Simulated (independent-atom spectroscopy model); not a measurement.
# X-ray reflectivity of HfN / Hf / Si₃N₄ / GaAs

Calculated: specular X-ray reflectivity by Parratt recursion with Névot-Croce roughness and Henke factors; no beam divergence or background; θ is the grazing angle of incidence, not 2θ. Photon energy 6930.3 eV; layers from the top.

```tsv
layer	density (g/cm³)	thickness (nm)	roughness of its top (nm)
HfN	13.3	43.3	0.6
Hf	12.47	2.33	0.68
Si₃N₄	3.09	3.36	0.47
GaAs	5.32	substrate	0.43
```

(θ (°), log₁₀ R): (0.070, -0.01), (0.090, -0.01), (0.110, -0.02), (0.130, -0.02), (0.150, -0.02), (0.170, -0.03), (0.190, -0.03), (0.210, -0.03), (0.230, -0.04), (0.250, -0.04), (0.270, -0.05), (0.290, -0.05), (0.310, -0.06), (0.330, -0.06), (0.350, -0.07), (0.370, -0.08), (0.390, -0.08), (0.410, -0.09), (0.430, -0.11), (0.450, -0.12), (0.470, -0.14), (0.490, -0.17), (0.510, -0.22), (0.530, -0.31), (0.550, -0.46), (0.570, -0.64), (0.590, -0.81), (0.610, -0.88), (0.630, -1.11), (0.650, -1.16), (0.670, -1.14), (0.690, -1.38), (0.710, -1.55), (0.730, -1.40), (0.750, -1.46), (0.770, -1.78), (0.790, -1.86), (0.810, -1.65), (0.830, -1.69), (0.850, -2.01), (0.870, -2.20), (0.890, -1.94), (0.910, -1.88), (0.930, -2.10), (0.950, -2.49), (0.970, -2.32), (0.990, -2.11), (1.010, -2.16), (1.030, -2.50), (1.050, -2.76), (1.070, -2.46), (1.090, -2.32), (1.110, -2.44), (1.130, -2.81), (1.150, -2.96), (1.170, -2.65), (1.190, -2.54), (1.210, -2.68), (1.230, -3.05), (1.250, -3.17)

The reflectivity stays below one half from 0.53° on. Away from its ends the grid shows 7 minima deeper than 0.02 in log₁₀ R, and log₁₀ R is -3.2 at 1.25°.
